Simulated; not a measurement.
Si (space group Ia-3)

```yaml
crystal:
  lattice:
    - [-3.32932, 3.32932, 3.32932]
    - [3.32932, -3.32932, 3.32932]
    - [3.32932, 3.32932, -3.32932]
  atoms:
    - { symbol: Si, position: [0.20295, 0.20295, 0.20295] }
    - { symbol: Si, position: [0.50000, 0.00000, 0.29705] }
    - { symbol: Si, position: [0.29705, 0.50000, 0.00000] }
    - { symbol: Si, position: [0.00000, 0.29705, 0.50000] }
    - { symbol: Si, position: [0.79705, 0.79705, 0.79705] }
    - { symbol: Si, position: [0.50000, 0.00000, 0.70295] }
    - { symbol: Si, position: [0.70295, 0.50000, 0.00000] }
    - { symbol: Si, position: [0.00000, 0.70295, 0.50000] }
```

The slice is a {211} plane (indices of the conventional cell) through the point (0.203, 0.203, 0.203) (fractional), spanned by u = [111] and v = [1 0 -1] in vectors of this cell: u (5.77 Å) and v (9.42 Å, at 90° to u). It covers one period; positions are fractions (u, v).

These are PBE (plane waves to 420 eV, PAW, scalar-relativistic) values and carry that method's errors. k mesh 10×10×10. Inside the PAW spheres the values are not all-electron values, and peaks at nuclei hang on which shells count as valence. Si was relaxed with its symmetry unable to fall. This is one of several known forms of Si; the measured ambient cells at hand have space group No. 227.

Task: Sketch the electrostatic potential energy of an electron, from the cell's mean on this plane as a map.

Result: 
```
|xxx4883xxxxx2xx|
|xx179971xxx262x|
|124799975357874|
|xxx379999899972|
|xxxx5889999995x|
|xxxx3556898883x|
|xxxx20x0564344x|
|xxx21xxx21xxx21|
|54562xxx1xxxxx5|
|899850013xxxxx6|
|9999866661xxx27|
|799988998631013|
|266668999861xxx|
|x3101589986xxxx|
|x1xxx365455xxxx|
|21xxx21xxx21xxx|
|650x02xxxxx4434|
|986552xxxxx4888|
|999884xxxxx5999|
|8999972xxx27999|
|357999741147875|
|xx179971xxx261x|
|xxx4884xxxxx2xx|
|xxx3882xxxxx0xx|
```
Scale: ten equal steps from 0.00 (start of '0') to 8.79 (end of '9'), in the order '0123456789'. Values: electrostatic potential energy of an electron, from the cell's mean, in eV. The map has 15 points along u (one character each, u = 0 at the left) and 24 along v (v = 0 in the bottom row). Points within 1 Å of a nucleus are blanked (x), as the pseudised field means little there. Values under 0 eV are set to 0. The zero, the cell's mean, hangs on the PAW cores.
